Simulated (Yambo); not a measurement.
Yambo run on GaAlN2 (space group P-4m2, No. 115). The wavefunctions are PBE (stringent potentials; pw.x of Quantum ESPRESSO, ONCV potentials, scalar-relativistic) ones on a 4×4×4 mesh (17 occupied bands); a = b = 3.1430 Å, c = 4.4239 Å, α = β = γ = 90.00°.

Yambo input:

```
rim_cut
HF_and_locXC
RandQpts= 1000000
RandGvec= 1 Ry
EXXRLvcs= 114 Ry
VXCRLvcs= 456 Ry
% QPkrange
 1 | 1 | 17 | 18 |
 9 | 9 | 17 | 18 |
 16 | 16 | 17 | 18 |
 18 | 18 | 17 | 18 |
%
```

k points by index: 1 = Γ, 9 = R, 16 = M, 18 = A.

Table of the .hf output:

```
#    K-point    Band    Eo [eV]    Ehf [eV]    Vxc [eV]    Vnlxc [eV]
#
    1    17    0.000000    -3.708040    -18.10249    -21.81053
    1    18    2.854680    7.157269    -13.59298    -9.290387
    9    17    -0.559291    -4.293810    -17.70934    -21.44386
    9    18    5.240126    10.32843    -13.85738    -8.769070
    16    17    -2.244265    -6.637715    -15.80400    -20.19745
    16    18    3.349557    7.496886    -10.60571    -6.458383
    18    17    -3.197717    -7.637598    -14.21108    -18.65097
    18    18    6.203617    11.16992    -12.97940    -8.013095
```
Exchange alone, without screening.

Spin-orbit coupling is not included.

Geometry relaxed with PBEsol.

The structure is a Materials Project entry; no match was found in the copy of COD used, and its stability was not checked.
